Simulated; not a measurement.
Given:

BaF₂:
```yaml
crystal:
  lattice:
    - [0.00000, 3.10347, 3.10347]
    - [3.10347, 0.00000, 3.10347]
    - [3.10347, 3.10347, 0.00000]
  atoms:
    - { symbol: Ba, position: [0.00000, 0.00000, 0.00000] }
    - { symbol: F, position: [0.25000, 0.25000, 0.25000] }
    - { symbol: F, position: [0.75000, 0.75000, 0.75000] }
```

This is the HSE06-relaxed structure.

Problem. All from HSE06 (plane waves, PAW), unless another level is named. Predict the gap with spin–orbit coupling.

Solution. 8.72 eV (at the special points and the edges found without it).

Problem. Next, the band gap?

Solution. 8.74 eV (indirect).

Problem. What about the valence-band maximum?

Solution. on the K–Γ line, 39 % of the way from K.

Problem. Give the conduction-band minimum.

Solution. at Γ.

Space group Fm-3m (fluorite). Symmetry was held in the HSE06 relaxation. The hybrid was solved on a coarse mesh, the path and, where they were found, the r²SCAN edge points; its band edges are the extreme levels among these. Spin–orbit coupling is left out wherever it is not named.

Potentials: the later of the program's two PAW sets.
